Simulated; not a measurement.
The relaxed structure here is a generated cell of Li: the first start was made by placing the elements on the sites of a structure type, and the end was not matched to a known phase here, so it may be hypothetical. Known forms of Li include space group No. 229.

One stationary structure of Li. Space group Fd-3m (No. 227), diamond type. Computed with r2SCAN (plane waves to 500 eV, PAW, scalar-relativistic).

```cif
data_Li8
_chemical_formula_sum 'Li8'
_space_group_name_H-M_alt 'Fd-3m :1'
_space_group_IT_number 227
_space_group_name_Hall 'F 4d 2 3 -1d'
_cell_length_a 5.92605
_cell_length_b 5.92605
_cell_length_c 5.92605
_cell_angle_alpha 90.000
_cell_angle_beta 90.000
_cell_angle_gamma 90.000
loop_
_atom_site_label
_atom_site_type_symbol
_atom_site_symmetry_multiplicity
_atom_site_Wyckoff_symbol
_atom_site_fract_x
_atom_site_fract_y
_atom_site_fract_z
_atom_site_occupancy
Li1 Li 8 b 0.50000 0.50000 0.50000 1
```
(The calculation used a cell of 2 atoms; values per cell refer to that cell.)

```json
{
  "volume_per_atom": "26.01 Å³",
  "band_gap": "zero (metallic)",
  "Density of states at the Fermi level": "about 0.39 states/eV/atom (0.05 eV Fermi–Dirac broadening, 14×14×14 k-mesh)",
  "shortest_distances": "Li–Li 2.57 Å",
  "k-mesh": "14×14×14"
}
```

Band energies at high-symmetry points (eV from the Fermi level; labels of this space group; no spin-orbit coupling), from −5 eV up to 1.0 eV:

```json
[
 {"point": "Γ", "energies": "-3.70"},
 {"point": "X", "energies": "0.09 0.09"},
 {"point": "U", "energies": "0.11 0.54 0.92"},
 {"point": "K", "energies": "0.11 0.54 0.92"},
 {"point": "L", "energies": "-1.35 -0.36"},
 {"point": "W", "energies": "0.65 0.65"}
]
```

No spin polarisation in the result.

The run could not lose the symmetry of its start: the end is stationary, and may be a saddle point rather than a minimum.

All atoms sit on sites fixed by symmetry, so only the cell could relax.
